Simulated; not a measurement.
An ordered 4-atom cell of ZnCdO2 on the rocksalt lattice (P4/mmm), relaxed with r2SCAN: 7 runs, each a construction of maximally localised Wannier functions. Space group P4/mmm (No. 123), tetragonal; a = 3.201 Å, c = 4.515 Å in the conventional setting, 11.57 Å³ an atom. Cd has 6 O at 2.26 Å; O has 2 Cd at 2.26 Å and 4 Zn at 2.26 Å; Zn has 6 O at 2.26 Å; O has 2 Zn at 2.26 Å and 4 Cd at 2.26 Å. The cell comes from a prototype generator: it can be a known phase or a hypothetical one. Spin polarisation is off.

```yaml
crystal:
  lattice:
    - [3.20144, 0.00000, 0.00000]
    - [0.00000, 3.20144, 0.00000]
    - [0.00000, 0.00000, 4.51508]
  atoms:
    - { symbol: Cd, position: [0.00000, 0.00000, 0.00000] }
    - { symbol: O, position: [0.00000, 0.00000, 0.50000] }
    - { symbol: Zn, position: [0.50000, 0.50000, 0.50000] }
    - { symbol: O, position: [0.50000, 0.50000, 0.00000] }
```

Windows count from the top of the filled bands, or the Fermi level where a functional gives no gap; a dash means that no such window was set (without an outer window there is no disentanglement). Rows marked drawn have settings drawn at random (some not listed).

```tsv
functional	SCF mesh	trial orbitals	functions	mesh	window (eV)	frozen (eV)	settings	Ω total (Å²)	Ω invariant (Å²)	largest spread (Å²)	least projectability	interpolation miss of the model's filled bands (eV, to the nearest computed level)
PBE	6×6×4	Cd d, Zn d, O p	16	6×6×4	–	–	chosen	11.63	11.27	1.22	0.73	0.116
r2SCAN	6×6×4	O s, O p	8	6×6×4	–	–	chosen	14.83	13.86	2.10	0.55	0.195
HSE06	6×6×4	O p	6	6×6×4	–	–	chosen	12.04	11.86	2.11	0.64	–
PBE	6×6×4	O s, O p	8	6×6×4	-27.6 to +16.3	–	drawn	3.34	2.60	0.42	0.92	1.222
PBE	6×6×4	Cd d, Zn d	10	5×5×5	–	–	drawn	12.86	11.77	1.72	0.56	0.134
```

Question: Estimate from these rows what the further settings give.
```json
{"functional": "r2SCAN", "SCF mesh": "6×6×4", "trial orbitals": "Cd d, Zn d", "functions": "10", "mesh": "6×6×4", "window (eV)": "–", "frozen (eV)": "–", "settings": "chosen"}
{"functional": "HSE06", "SCF mesh": "6×6×4", "trial orbitals": "O s, O p", "functions": "8", "mesh": "6×6×4", "window (eV)": "–", "frozen (eV)": "–", "settings": "chosen"}
```

Answer:

| functional | SCF mesh | trial orbitals | functions | mesh | window (eV) | frozen (eV) | settings | Ω total (Å²) | Ω invariant (Å²) | largest spread (Å²) | least projectability | interpolation miss of the model's filled bands (eV, to the nearest computed level) |
| --- | --- | --- | --- | --- | --- | --- | --- | --- | --- | --- | --- | --- |
| r2SCAN | 6×6×4 | Cd d, Zn d | 10 | 6×6×4 | – | – | chosen | 12.22 | 11.31 | 1.69 | 0.61 | 0.105 |
| HSE06 | 6×6×4 | O s, O p | 8 | 6×6×4 | – | – | chosen | 12.65 | 11.78 | 1.87 | 0.64 | – |

1 of the rows take their functions from a window without a frozen part or with a poor projection: such a subspace needn't follow the bands named, so its spread can't be set beside the others.

A dash in the last column means that the miss wasn't evaluated.

The runs are scalar-relativistic, without spin-orbit coupling.

Time and hardware: 7 timed runs behind this (inputs of 4 atoms) took 2.2 s to 3.4 min of wall time each (median 4.8 s), on 4 threads of Arm Neoverse V1. Launch command: `dft run input.yaml --threads 4 --pin off --max-ram 3686MiB --backend cpu --events-out ev --progress --plain --runs-dir out`. The hosts were shared, so the times are rough. The program was a development build.
